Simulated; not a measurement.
Stress against strain in TiRh₃

```yaml
crystal:
  lattice:
    - [3.82200, 0.00000, 0.00000]
    - [0.00000, 3.82200, 0.00000]
    - [0.00000, 0.00000, 3.82200]
  atoms:
    - { symbol: Ti, position: [0.00000, 0.00000, 0.00000] }
    - { symbol: Rh, position: [0.00000, 0.50000, 0.50000] }
    - { symbol: Rh, position: [0.50000, 0.00000, 0.50000] }
    - { symbol: Rh, position: [0.50000, 0.50000, 0.00000] }
```

Atom numbers follow the list: Ti1, Rh2, Rh3, Rh4.

Conventional cell: a = 3.822 Å, b = 3.822 Å, c = 3.822 Å, α = 90.00°, β = 90.00°, γ = 90.00°. Around Ti (atom 1) lie 12 Rh at 2.70 Å. Rh (atom 2) has 4 Ti at 2.70 Å and 8 Rh at 2.70 Å as nearest neighbours.

The geometry is COD entry 1537861, unchecked; take it as a test cell.

Spin polarisation is left out, and whether a magnetic state lies lower isn't shown here.

These are results of an electronic-structure code, DFT, LDA, all-electron LAPW, scalar-relativistic, not measurements.

The runs use a Γ-centred 10×10×10 k mesh, Fermi–Dirac smearing of 0.03 eV, basis error target 1 meV/atom, no spin polarisation.

The strain is applied along the Cartesian axes of the cell as listed (the other components stay zero). Fractional coordinates are held (clamped ions).

σ is the change of stress from the unstrained cell, whose pressure is -10.27 GPa (positive in compression); in σ tension is positive, so slopes are stress–strain coefficients at that pressure. In a metal the k mesh adds noise.

Only quantities that a quadratic follows smoothly over the whole series are listed; rougher ones are left out.

```tsv
εzz	σzz (GPa)	σxx (GPa)
-0.0200	-7.54	-3.59
-0.0100	-3.64	-1.73
0.0000	0.00	0.00
0.0200	6.61	3.10
```

(1) Fit the series and read off the stiffness at zero strain.

(2) One run, at εzz = 0.0100, is withheld. Predict its row.

## Answers

(1) Least-squares fits y = p0 + p1 x + p2 x² to the rows give σzz (GPa): p1 = 354, p2 = -1200; σxx (GPa): p1 = 167, p2 = -620. So C11 = 354 GPa and C12 = 167 GPa, which gives B = (C11 + 2 C12)/3 = 229 GPa.

(2) The fits give 3.42, 1.61; the run gave 3.41, 1.61.

Run times: 5 timed runs behind this (inputs of 4 atoms) took 2.4 to 4.1 min of wall time each (median 3.9 min), on one thread of AMD EPYC 7R43 (Zen 3) or Arm Neoverse V1. Launch command: `dft run input.yaml --threads 1 --pin off --max-ram 4096MiB --backend cpu --events-out ev --progress --plain --runs-dir out`. The hosts were shared with other jobs. The program was a development build.
